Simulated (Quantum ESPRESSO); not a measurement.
# Sr in Ca₃PN: quadrupolar couplings

Host, cell and atoms relaxed with PBE and no dispersion term (field gradients by the PAW reconstruction of the field gradient on a scalar-relativistic PBE ground state (a modified build of Quantum ESPRESSO, JTH datasets), 25 Ha, k-mesh 5×5×5 through Γ):

| site | site symmetry | Vzz (a.u.) | η_Q | ∣C_Q∣ (MHz) |
|---|---|---|---|---|
| Ca (atoms 1, 2, 3) | 4/mmm | -1.134 | 0.00 | 10.9 (⁴³Ca) |
| P (atom 4) | m-3m | 0 | – | – |
| N (atom 5) | m-3m | 0 | – | 0 (¹⁴N) |

Its cell: a = b = c = 4.7188 Å, α = β = γ = 90.00°.

Changed cell (atom 1 is the new one; 25 Ha, k-mesh 5×5×5 through Γ):

```xyz
5
Lattice="4.7428 0.0000 0.0000 0.0000 5.0468 0.0000 0.0000 0.0000 4.7428" Properties=species:S:1:pos:R:3 pbc="T T T"
Sr     2.3714     0.0000     2.3714
Ca     0.0000     2.5234     2.3714
Ca     2.3714     2.5234     0.0000
P      0.0000     0.0000     0.0000
N      2.3714     2.5234     2.3714
```
The cell was made here from a computed Materials Project entry: one of 3 Ca replaced by Sr, cell and atoms relaxed (PBE without dispersion, pw.x of Quantum ESPRESSO, symmetry kept). The parent is Ca3PN in Pm-3m; whether this form has been observed was not checked. The swapped cell is a model, not a known phase. Stability against distortions was not tested.

Quadrupole moments taken as inputs (sizes, barn, from the tables of PySCF and pymatgen): ⁴³Ca 0.0408, ¹⁴N 0.0204, ⁸⁷Sr 0.305.

Principal values are ordered |Vxx| ≤ |Vyy| ≤ |Vzz|, η = (Vxx − Vyy)/Vzz, and C_Q = eQVzz/h is given by its size. Cores are frozen. Against all-electron runs on small test molecules, this scheme's |Vzz| missed by under 1 % on N. Sr, Ca, P had no test against all-electron runs.

Task: What do the sites of the changed cell show?

Result: 
```
site             distance to atom 1 (Å)  Vzz (a.u.)   η_Q  ∣C_Q∣ (MHz)
---------------  ----------------------  ----------  ----  -----------
Sr (atom 1)                           –      -1.892  0.00          136
Ca (atoms 2, 3)                    3.46      -1.194  0.02         11.5
P (atom 4)                         3.35       0.302  0.00            –
N (atom 5)                         2.52      -0.055  0.00         0.26
```
The swap repeats in every cell, so this is an ordered compound and not a dilute impurity.
